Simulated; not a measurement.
Computed with DFT PBE, scalar-relativistic, plane waves, PAW. Each cell gets a short relaxation within its symmetry: 420 eV, a coarse mesh through Γ, smearing of 0.15 eV, at most 16 steps to 0.08 eV/Å and 0.8 GPa. No spin polarisation. Energies are free energies per atom, good to about 0.1 eV/atom between metallic cells, end volumes are rough, and groups of ends are read at 0.1 Å.

Two trial cells of Sb₂Se₃, not yet relaxed:

A.

Space group F-43m (No. 216). a = 11.052 Å, b = 11.052 Å, c = 11.052 Å, α = 90.00°, β = 90.00°, γ = 90.00°
```json
{"atom": "Sb", "site": "16e", "symmetry": ".3m", "x": "0.6314", "y": "0.3686", "z": "0.1314"}
{"atom": "Se", "site": "24g", "symmetry": "2.mm", "x": "0.5893", "y": "0.2500", "z": "0.2500"}
```

B.

Space group P-4n2 (No. 118). a = 6.446 Å, b = 6.446 Å, c = 7.457 Å, α = 90.00°, β = 90.00°, γ = 90.00°
| atom | site | symmetry | x | y | z |
| --- | --- | --- | --- | --- | --- |
| Sb | 4e | 2.. | 0.0000 | 0.0000 | 0.6971 |
| Se | 2c | 2.22 | 0.0000 | 0.5000 | 0.2500 |
| Se | 4f | ..2 | 0.2937 | 0.2063 | 0.2500 |

Problem. Compare their energies before and after the relaxation.

Solution. As given, B is lower by 7.86 eV/atom. Relaxed, A is lower by 0.56 eV/atom, so the order turns round. A goes from F-43m at 33.7 Å³/atom to F-43m at 46.5 Å³/atom and gains 8.79 eV/atom. B goes from P-4n2 at 31.0 Å³/atom to P-4n2 at 43.5 Å³/atom and gains 0.37 eV/atom. The closest pair in A goes from Sb–Se at 1.91 Å to Sb–Se at 2.59 Å. The closest pair in B goes from Sb–Se at 2.35 Å to Sb–Se at 2.63 Å. At the end: counting Se atoms around Sb (those within 1.25 times the shortest such distance or 1.15 times the sum of covalent radii), A has Sb 3 and B has Sb 2. B holds Sb–Sb pairs (shortest 2.80 Å); in A the shortest Sb–Sb distance is 4.35 Å. The lowest end among all the guesses of this search lies 0.18 eV/atom under the better of the two.

Weakly bound directions are ill-defined at this level, which has no dispersion term (F-43m), and this can change margins and order among such cells. These runs have no spin–orbit coupling, which can matter for Sb.

Time and hardware: of two of the runs behind this (PBE cell relaxation; inputs of 10 atoms), the shorter took 38 s of wall time and the longer 44 s, on one thread of Intel Xeon 6975P-C (Granite Rapids). Launch command: `dft run input.yaml --threads 1 --pin off --max-ram 2560MiB --backend cpu --events-out ev --progress --plain --runs-dir out`. The hosts were shared, so the times are rough. The program was a development build.
